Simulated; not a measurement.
Phonons of a relaxed structure of MgB$_{2}$ by density-functional perturbation theory (low response-accuracy setting, no LO–TO term) at Γ and zone-boundary points with q components 0 or ½ of the primitive reciprocal vectors. Level of theory: PBEsol (plane waves to 420 eV, PAW, scalar-relativistic). Γ-centred k-mesh 18×18×14, Fermi–Dirac smearing 0.05 eV. The values are rounded to 5 cm⁻¹; in metals and narrow-gap cells they move by 10 % and more with mesh and smearing.

```
MgB2
1.0
    3.06308     0.00000     0.00000
   -1.53154     2.65271     0.00000
    0.00000     0.00000     3.49984
B Mg
2 1
Direct
  0.66667   0.33333   0.50000
  0.33333   0.66667   0.50000
  0.00000   0.00000   0.00000
```

Space group P6/mmm (No. 191), AFLOW prototype AB2_hP3_191_a_d (C32, as in AlB2).

```tsv
q	wavenumbers (cm⁻¹; i marks imaginary)
Γ	0 (×3), 340 (×2), 410, 610 (×2), 695
M (½, 0, 0)	260, 270, 340, 425, 460, 495, 735 (×2), 760
A (0, 0, ½)	230 (×2), 235 (×2), 330, 390, 555 (×2), 640
L (½, 0, ½)	260, 275, 310, 465, 490, 525, 755, 760, 765
```

No instability shows at these points (nothing beyond 15i cm⁻¹, the threshold used here). Other wavevectors were not sampled, so this does not prove stability.

No spin polarisation in the result.

The first start was generated by placing the elements on the sites of a structure type. A measured structure of MgB2 has the same space group, P6/mmm (No. 191); the sites were not compared with it.
